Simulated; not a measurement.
A starting guess for Al3GaN4:

```yaml
crystal:
  lattice:
    - [3.13125, 0.00000, 0.00000]
    - [-1.56562, 2.71174, 0.00000]
    - [0.00000, 0.00000, 10.06586]
  atoms:
    - { symbol: Ga, position: [0.33333, 0.66667, 0.00000] }
    - { symbol: N, position: [0.33333, 0.66667, 0.19751] }
    - { symbol: Al, position: [0.66667, 0.33333, 0.25989] }
    - { symbol: N, position: [0.66667, 0.33333, 0.44738] }
    - { symbol: Al, position: [0.33333, 0.66667, 0.50659] }
    - { symbol: N, position: [0.33333, 0.66667, 0.69409] }
    - { symbol: Al, position: [0.66667, 0.33333, 0.75330] }
    - { symbol: N, position: [0.66667, 0.33333, 0.94079] }
```

Task: What pressure and largest force component does the unnamed program at the r²SCAN level (PAW) find here?

Result: -0.5 GPa and 1.28 eV/Å.

Task: Cell and atoms are relaxed under the start's symmetry. What changes?

Result: The volume shrinks by 0.3 % and the energy changes by -8 meV/atom; space group P3m1. Structure at the end of this first relaxation, on a coarse k-mesh:
```yaml
crystal:
  lattice:
    - [3.12498, 0.00000, 0.00000]
    - [-1.56249, 2.70632, 0.00000]
    - [0.00000, 0.00000, 10.07310]
  atoms:
    - { symbol: Ga, position: [0.33333, 0.66667, 0.00560] }
    - { symbol: N, position: [0.33333, 0.66667, 0.20070] }
    - { symbol: Al, position: [0.66667, 0.33333, 0.25809] }
    - { symbol: N, position: [0.66667, 0.33333, 0.44644] }
    - { symbol: Al, position: [0.33333, 0.66667, 0.50486] }
    - { symbol: N, position: [0.33333, 0.66667, 0.69310] }
    - { symbol: Al, position: [0.66667, 0.33333, 0.75127] }
    - { symbol: N, position: [0.66667, 0.33333, 0.93949] }
```

The start of the workflow was typed in or built on a structure type; neither database checked (COD, Materials Project) lists it. Whether it is the stable phase at ambient conditions was not checked. Symmetry was held in the r²SCAN relaxation; whether a distortion lowers the energy is not shown.

Potentials: the earlier of the program's two PAW sets. The files were generated under PBE; for other functionals the program regenerates the frozen cores, and for LDA and PBEsol the local potential too.
